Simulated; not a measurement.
AlSiSnN in space group R3m (No. 160; Al on 3a, N on 3a, Sn on 3a, Si on 3a) under volume change, the unnamed program at the r²SCAN level (PAW), shape and atoms relaxed at each volume.

| V (Å³/atom) | E − E(relaxed) (meV/atom) | P (GPa) |
|---|---|---|
| 17.865 | 19.5 | 5.78 |
| 18.435 | ? | ? |
| 19.005 | 0.0 | 0.00 |
| 19.575 | ? | ? |
| 20.145 | 15.8 | -4.20 |

Problem. Some entries are withheld; supply them.

Solution. 
- 18.435, E − E(relaxed) (meV/atom): 4.6
- 18.435, P (GPa): 2.66
- 19.575, E − E(relaxed) (meV/atom): 4.2
- 19.575, P (GPa): -2.27

Problem. What does a third-order Birch–Murnaghan fit give for V₀, B₀ and B′?

Solution. V₀ = 19.00 Å³/atom, B₀ = 81.7 GPa, B′ = 4.3.

The start of the workflow was typed in or built on a structure type; neither database checked (COD, Materials Project) lists it. Whether it is the stable phase at ambient conditions was not checked. The r²SCAN relaxation kept the symmetry of its start; its stability against distortions is not shown here. Its formation energy is positive at this level, so the cell may be metastable or incomplete. Scalar-relativistic: spin–orbit coupling is off unless named, which matters more the heavier the elements.

Potentials: the earlier of the program's two PAW sets. The files were generated under PBE; for other functionals the program regenerates the frozen cores, and for LDA and PBEsol the local potential too.
